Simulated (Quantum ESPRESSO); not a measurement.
How field gradients follow strain in KNaCl₂ (R-3m)

```yaml
crystal:
  lattice:
    - [2.08632, 1.20454, 6.94949]
    - [-2.08632, 1.20454, 6.94949]
    - [0.00000, -2.40907, 6.94949]
  atoms:
    - { symbol: K, position: [0.50000, 0.50000, 0.50000] }
    - { symbol: Na, position: [0.00000, 0.00000, 0.00000] }
    - { symbol: Cl, position: [0.74047, 0.74047, 0.74047] }
    - { symbol: Cl, position: [0.25953, 0.25953, 0.25953] }
```
Geometry: a computed entry of the Materials Project; it was not checked against measured cells. It is KNaCl2 in R-3m; whether this form has been observed was not checked. Stability against distortions was not tested.

Isotropic strain: all lattice vectors are scaled together, so the volume changes by about three times as much; fractional positions kept.

Method: field gradients by PBE PAW (JTH datasets; density from pw.x of a modified build of Quantum ESPRESSO, gradients reconstructed from it by a script), 30 Ha, k-mesh 6×6×6 through Γ. Values are those of the named site's first atom. Cores are frozen. Against all-electron runs on small test molecules, this scheme's |Vzz| missed by +10 % on K, −3 to −9 % on Cl. Na had no test against all-electron runs.

Unchanged cell: Vzz K (a.u.) = -0.113, Vzz Cl (a.u.) = -0.009.

**Question.** How do these values move along the path (lattice scale factor: 0.98, 0.99, 1.01, 1.02)?

**Answer.** 
```csv
lattice scale factor,Vzz K (a.u.),Vzz Cl (a.u.)
0.98,-0.121,-0.014
0.99,-0.117,-0.012
1,-0.113,-0.009
1.01,-0.109,-0.007
1.02,-0.106,-0.005
```

As single numbers, gradients under 0.02 a.u. lie near what cutoff and mesh leave (some 0.003 a.u. in our sweeps); these rows share cutoff and mesh counts, so their differences are steadier.
